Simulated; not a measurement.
Li₂Bi₂P₂O₉: do the settings matter for the field gradients?

Cell: a computed structure from the Materials Project (it need not be an observed phase).

```cif
data_Li2Bi2P2O9
_symmetry_space_group_name_H-M 'P2_1'
_symmetry_Int_Tables_number 4
_cell_length_a 5.6949
_cell_length_b 9.3107
_cell_length_c 7.8964
_cell_angle_alpha 90.000
_cell_angle_beta 93.026
_cell_angle_gamma 90.000
loop_
_atom_site_label
_atom_site_type_symbol
_atom_site_symmetry_multiplicity
_atom_site_Wyckoff_symbol
_atom_site_fract_x
_atom_site_fract_y
_atom_site_fract_z
Li1 Li 2 a 0.6034 0.5800 0.1807
Li3 Li 2 a 0.5284 0.6198 0.6054
Bi5 Bi 2 a 0.9716 0.2095 0.1214
Bi7 Bi 2 a 0.8914 0.2808 0.5756
P9 P 2 a 0.1833 0.4493 0.3405
P10 P 2 a 0.4768 0.8702 0.1416
O13 O 2 a 0.4045 0.9220 0.3236
O14 O 2 a 0.7051 0.7797 0.1570
O15 O 2 a 0.2649 0.7648 0.0896
O16 O 2 a 0.5163 0.4989 0.9743
O17 O 2 a 0.0682 0.4428 0.1555
O23 O 2 a 0.7555 0.7912 0.6100
O24 O 2 a 0.2602 0.7306 0.6758
O25 O 2 a 0.6150 0.0596 0.6391
O26 O 2 a 0.0130 0.0008 0.5386
```

One atom of each set is listed.

Reference run. Level of theory: DFT, PBE, plane waves and PAW, scalar-relativistic, 420 eV cutoff, Γ-centred 4×3×3 k-points, Fermi–Dirac smearing 0.02 eV.

(1) The input is changed as follows: `scf.occupations.method`: fermi_dirac → gaussian; `scf.occupations.width`: 0.02 → 0.005; `scf.n_extra_bands`: not typed → 4; `kpoints.mp_grid.grid`: [4, 3, 3] → [1, 1, 1]. What happens to V_zz (10²¹ V/m²) and η?

Results:

(1) 

```csv
site,V_zz reference,η reference,V_zz changed,η changed
Bi5,-47.3,0.72,-49.9,0.52
Bi7,-42.2,0.45,-44.4,0.43
P9,-1.87,0.25,-1.79,0.21
P10,-3.77,0.93,3.78,1.00
O13,8.48,0.71,8.76,0.74
O14,8.87,0.12,8.95,0.17
O15,10.66,0.48,10.49,0.64
O16,7.87,0.28,7.62,0.26
O23,7.92,0.22,8.22,0.19
O24,9.32,0.57,9.29,0.44
O25,8.57,0.44,8.31,0.49
O26,-8.16,0.74,-8.04,0.73
```

The largest change of V_zz along a kept axis is on Bi5, from -47.3 to -49.9. In per cent, |V_zz| changes by +5 on Bi, -4 on P, -3 to +4 on O (all sites that start above 0.5, bar those whose gradient vanishes or changes sign or whose main axis turns by over 40°). Where |V_zz| stays above 0.1 and the axes keep their order, η moves most on Bi5, from 0.72 to 0.52. On P10 the largest principal value lies along another axis in the second run, so the two V_zz can't be compared directly. The table leaves out 3 of the 15 sites, with |V_zz| up to 8.65; their tensors move by 0.30 at most along any direction. The statements above cover all sites. At these positions the changed run has forces up to 0.6 eV/Å, so its atoms aren't at their own equilibrium. SCF iterations: 9 and 9. In the changed run the k-mesh is coarser than the standard one, so its values aren't converged ones.

On the reference run: The largest force is 0.3 eV/Å, so the atoms aren't at the calculated equilibrium and relaxing them would move these values. Spin–orbit coupling is left out, which by the program's warning shifts gradients at and beside Bi by some per cent, and by up to a factor of two. With these PAW files V_zz is typically within 2 to 3 % of all-electron values, but misses above 10 % occur on Li.

Cost: of two timed runs behind this (inputs of 30 atoms), the shorter needed 8.4 s of wall time and the longer 86 s, on one thread of Intel Xeon Platinum 8488C (Sapphire Rapids). Launch command: `dft run input.yaml --threads 1 --pin off --max-ram 2560MiB --backend cpu --events-out ev --progress --plain --runs-dir out`. The hosts were shared, so the times are rough. The program was a development build.
